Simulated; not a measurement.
Structure relaxation, P

The start is a generated cell, P built in the AFLOW prototype A_hR1_166_a (A10, as in Hg). A full variable-cell relaxation at zero pressure is run with PBE (plane waves to 420 eV, PAW, scalar-relativistic). The first steps use a coarse 10×10×10 k-mesh.

Starting cell:
```
CELL_PARAMETERS angstrom
      1.49567     0.86353     1.92172
     -1.49567     0.86353     1.92172
      0.00000    -1.72705     1.92172
ATOMIC_POSITIONS crystal
  P  0.00000 0.00000 0.00000
```

```yaml
outcome: The space group goes from R-3m (No. 166) to Pm-3m (No. 221); the end is simple cubic type, with 1 atom in the primitive cell
energy_released: 0.55 to 0.58 eV/atom (the two k-meshes of the run give this range)
volume_change: -1.3 %, from 14.89 to 14.70 Å³/atom
optimiser_moves: 13
```

Final structure:

```cif
data_P
_chemical_formula_sum 'P1'
_space_group_name_H-M_alt 'Pm-3m'
_space_group_IT_number 221
_space_group_name_Hall '-P 4 2 3'
_cell_length_a 2.44940
_cell_length_b 2.44940
_cell_length_c 2.44940
_cell_angle_alpha 90.000
_cell_angle_beta 90.000
_cell_angle_gamma 90.000
loop_
_atom_site_label
_atom_site_type_symbol
_atom_site_symmetry_multiplicity
_atom_site_Wyckoff_symbol
_atom_site_fract_x
_atom_site_fract_y
_atom_site_fract_z
_atom_site_occupancy
P1 P 1 a 0.00000 0.00000 0.00000 1
```

Final values are on a 19×19×19 k-mesh of the relaxed cell. No spin polarisation in the result. The relaxed primitive cell holds an odd number of electrons. A magnetic state may lie lower.

The run could not lose the symmetry of its start.

The relaxed structure has the type that P is known to take under pressure; here it was relaxed at zero pressure, from a generated start.
